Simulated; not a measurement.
Al$_{2}$O$_{3}$:
```cif
data_Al12O18
_chemical_formula_sum 'Al12 O18'
_space_group_name_H-M_alt 'R-3c :H'
_space_group_IT_number 167
_space_group_name_Hall '-R 3 2"c'
_cell_length_a 4.77334
_cell_length_b 4.77334
_cell_length_c 13.01258
_cell_angle_alpha 90.000
_cell_angle_beta 90.000
_cell_angle_gamma 120.000
loop_
_atom_site_label
_atom_site_type_symbol
_atom_site_symmetry_multiplicity
_atom_site_Wyckoff_symbol
_atom_site_fract_x
_atom_site_fract_y
_atom_site_fract_z
_atom_site_occupancy
Al1 Al 12 c 0.00000 0.00000 0.14794 1
O1 O 18 e 0.30583 0.30583 0.25000 1
```
(The calculation used a cell of 10 atoms; values per cell refer to that cell.)

Relaxed at zero pressure with DFT-PBEsol with PAW potentials.

**Question.** The volume is lowered by 9 % and shape and atoms relax at that volume. What pressure results, and how do the axes share the change?

**Answer.** 27.5 GPa; a -3.0 %, b -3.0 %, c -3.3 %; the energy rises by 61 meV/atom.

**Question.** The gap sampled on the k-mesh is 6.04 eV before. And after?

**Answer.** 7.20 eV.

**Question.** Give the new structure.

**Answer.** 
Space group R-3c, hexagonal axes (No. 167); a = b = 4.6311 Å, c = 12.5800 Å, α = β = 90.00°, γ = 120.00°

| atom | site | symmetry | x | y | z |
|---|---|---|---|---|---|
| Al | 12c | 3. | 0.0000 | 0.0000 | 0.1481 |
| O | 18e | .2 | 0.3068 | 0.3068 | 0.2500 |

The phase is kept; no other phase was compared at this pressure.

The PBEsol relaxation kept the symmetry of its start.

Potentials: the earlier of the program's two PAW sets. The files were generated under PBE; for other functionals the program regenerates the frozen cores, and for LDA and PBEsol the local potential too.
